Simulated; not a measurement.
An input:

Input:
```yaml
crystal:
  lattice:
    - [-3.3436600288, 3.3436600288, 2.0807435477]
    - [3.3436600288, -3.3436600288, 2.0807435477]
    - [3.3436600288, 3.3436600288, -2.0807435477]
  atoms:
    - { symbol: Lu, position: [0.0, 0.0, 0.0] }
    - { symbol: Ag, position: [0.5967038479, 0.8035509178, 0.4002547657] }
    - { symbol: Ag, position: [0.4032961521, 0.1964490822, 0.5997452343] }
    - { symbol: Ag, position: [0.8035509178, 0.4032961521, 0.2068470699] }
    - { symbol: Ag, position: [0.1964490822, 0.5967038479, 0.7931529301] }
kpoints:
  mp_grid: { grid: [12, 12, 12] }
hamiltonian:
  xc: r2scan
  pseudopotentials: { kind: paw }
scf:
  occupations: { method: gaussian, width: 0.1 }
relax:
  f_tol: 0.01
  max_steps: 60
  cell: { stress_tol: 0.015 }
output: { eigenvalues: true }
```

Q: How many symmetry operations and irreducible k-points will the run report?

A: 8 operations, 242 of 1728 k-points.

Q: With a cutoff of 500 eV, how many plane waves at Γ?

A: 2407.

It took around 10 core-minutes (rough) on shared server cores.

Space group I4/m. The first step of the workflow began from a Materials Project structure, measured or hypothetical; the Crystallography Open Database files this formula in space group No. 87, but the cells were not matched. Whether it is the stable phase at ambient conditions was not checked. The cell was relaxed with r²SCAN under the symmetry of its start; its stability against distortions is not shown here. The run is not spin-polarised. Scalar-relativistic: spin–orbit coupling is off unless named, which matters more the heavier the elements.

Potentials: the later of the program's two PAW sets.

The program is a plane-wave DFT code.
